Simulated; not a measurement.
Relaxed Al$_{5}$W (space group P6_322):

```
CELL_PARAMETERS angstrom
      4.83998     0.00000     0.00000
     -2.41999     4.19154     0.00000
      0.00000     0.00000     8.75417
ATOMIC_POSITIONS crystal
  Al 0.00000 0.00000 0.75000
  Al 0.00000 0.00000 0.25000
  Al 0.33333 0.66667 0.75000
  Al 0.66667 0.33333 0.25000
  Al 0.33825 0.33825 0.00000
  Al 0.00000 0.33825 0.50000
  Al 0.66175 0.00000 0.00000
  Al 0.66175 0.66175 0.50000
  Al 0.00000 0.66175 0.00000
  Al 0.33825 0.00000 0.50000
  W  0.33333 0.66667 0.25000
  W  0.66667 0.33333 0.75000
```

A phonon eigenvector at Γ is frozen into this cell: atom i moves by Q times the vector below, so Q is the largest atomic displacement, in Å. The cell is held.

| atom | x | y | z |
|---|---|---|---|
| Al1 | 0.000 | 0.000 | 1.000 |
| Al2 | 0.000 | 0.000 | -1.000 |
| Al3 | 0.000 | 0.000 | -0.375 |
| Al4 | 0.000 | 0.000 | 0.375 |
| Al5 | 0.295 | 0.511 | 0.000 |
| Al6 | 0.295 | -0.511 | 0.000 |
| Al7 | -0.590 | 0.000 | 0.000 |
| Al8 | 0.295 | 0.511 | 0.000 |
| Al9 | 0.295 | -0.511 | 0.000 |
| Al10 | -0.590 | 0.000 | 0.000 |
| W11 | 0.000 | 0.000 | -0.016 |
| W12 | 0.000 | 0.000 | 0.016 |

All values below come from LDA (plane waves to 420 eV, PAW, scalar-relativistic). k mesh 9×9×5 (Γ-centred), Fermi-Dirac smearing 0.05 eV. The energy includes the smearing's −TS. With partly filled bands, energies and forces of such displacements shift with the k mesh and the smearing. Al5W is run without spin polarisation. Al5W was relaxed with its symmetry unable to fall. Spin-orbit coupling is left out, though W is heavy. This structure of Al5W comes from the Materials Project and wasn't matched to a measured cell, so whether it has been observed is unchecked. The zero of ΔE is the undisplaced structure.

The scan covers Q from -0.280 to 0.280 Å in 13 points.

Problem. Which space group does the distorted structure have?

Solution. P321 (No. 150), lowered from P6_322.

Problem. Is the energy the same for equal positive and negative displacements?

Solution. Even: the same for both signs.

Problem. Is this a single well or a double well?

Solution. A single well with its minimum at or next to zero displacement.

Problem. What is the energy change at Q = 0.280 Å?

Solution. 718 meV/cell.

Problem. What harmonic wavenumber does the curvature at Q = 0 give?

Solution. 203 cm⁻¹.

(For displaced atoms, the force is minus the slope of the energy, and its curvature is a force constant, which sets phonon frequencies.)
